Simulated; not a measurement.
**CsCl-type RaAl**

Level of theory: DFT, r²SCAN, scalar-relativistic, no spin polarisation; plane waves to 600 eV with PAW datasets, Γ-centred 8×8×8 mesh, 0.05 eV Gaussian smearing; PAW files: the program's generated set soft_2.

```
Ra Al
1.0
     4.27635    0.00000    0.00000
     0.00000    4.27635    0.00000
     0.00000    0.00000    4.27635
Ra Al
1 1
Direct
  0.00000 0.00000 0.00000
  0.50000 0.50000 0.50000
```

This is a trial structure made by placing the elements on a prototype's sites, so it needn't be the stable form.

The cell above was scaled in volume, its shape and atoms being fixed by the lattice's symmetry. Energies are counted from the cell above.

The cell is relaxed to zero pressure at this level.

| V (Å³/atom) | ΔE (meV/atom) | P from the stress (GPa) |
| --- | --- | --- |
| 37.537 | 4.28 | 0.97 |
| 38.319 | 0.92 | 0.46 |
| 39.101 | 0.00 | 0.00 |
| 39.883 | 1.17 | -0.40 |
| 40.665 | 4.15 | -0.76 |
| 41.838 | 11.60 | -1.25 |

Q: Do the energies and the pressures agree? Compare −ΔE/ΔV between neighbouring points (1 meV/Å³ = 0.1602 GPa) with the mean of their pressures.

A: 
| interval (Å³/atom) | −ΔE/ΔV (GPa) | mean P (GPa) |
| --- | --- | --- |
| 37.54 to 38.32 | 0.7 | 0.7 |
| 38.32 to 39.10 | 0.2 | 0.2 |
| 39.10 to 39.88 | -0.2 | -0.2 |
| 39.88 to 40.67 | -0.6 | -0.6 |
| 40.67 to 41.84 | -1.0 | -1.0 |
They differ by 0.04 GPa at most.

Q: What do the two routes give for V0, B0 and B0′?

A: A third-order Birch–Murnaghan fit of the energies: V0 = 39.04 Å³/atom, B0 = 22 GPa, B0′ = 5.8. A polynomial of P in ln V, with B = −dP/d ln V at P = 0: V0 = 39.11 Å³/atom, B0 = 21 GPa, B0′ = 4.9. B0′ isn't converged to its last digit.

B0·V0 = 21.7 GPa × 39.04 Å³ = 5.29 eV/atom sets the scale: near the minimum ΔE ≈ ½ B0 V0 x², with x = V/V0 − 1, and a pressure of 0.22 GPa squeezes the volume by about 1 %. At the ends of the curve: x = −3.9 % predicts 3.9 meV/atom and the run gives 4.3; x = +7.2 % predicts 13.6 meV/atom and the run gives 11.6. The curve is steeper than the parabola on the compressed side and flatter on the expanded side: the bulk modulus rises with pressure.

For elements this heavy, spin–orbit coupling would shift levels and gaps; it isn't included here. The run is a metal.

Timing: 6 of the runs behind this (r2SCAN single point; inputs of 2 atoms) took 3.9 to 13 s of wall time each (median 4 s), on 2 threads (processor not recorded). The program was a development build.
